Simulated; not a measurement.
A plane-wave DFT run (scalar-relativistic PAW potentials unless the input names others): input and command.

```yaml
crystal:
  lattice:
    - [2.8675543523, 0.0, 0.0]
    - [0.0, 2.8675543523, 0.0]
    - [0.0, 0.0, 2.8675543523]
  atoms:
    - { symbol: Mn, position: [0.0, 0.0, 0.0], spin: 3.16 }
    - { symbol: Zn, position: [0.5, 0.5, 0.5] }
basis:
  ecutwfc: "40 Ry/bohr"
kpoints:
  mp_grid: { grid: [14, 14, 14] }
hamiltonian:
  xc: pbe
scf:
  occupations: { method: gaussian, width: 0.1 }
  max_iter: 80
output:
  forces: true
  eigenvalues: true
  stress: true
magnetization:
  spin_polarized: true
```

```bash
dft run input.yaml --threads 1 --pin off --max-ram 2560MiB --backend cpu --events-out ev --progress --plain --runs-dir out
```

Problem. What will the program do with this input?

Solution. The program refuses it, because of a cutoff in the wrong unit (basis.ecutwfc: 420 → "40 Ry/bohr"). With the sound run's settings it is accepted.

Abridged log:
```
Error: YAML parse error: error: line 10 column 12: unknown unit factor `Ry/bohr`
  --> <input>:10:12
   |
 8 |     - { symbol: Zn, position: [0.5, 0.5, 0.5] }
 9 | basis:
10 |   ecutwfc: "40 Ry/bohr"
   |            ^ unknown unit factor `Ry/bohr`
11 | kpoints:
12 |   mp_grid: { grid: [14, 14, 14] }
   |
```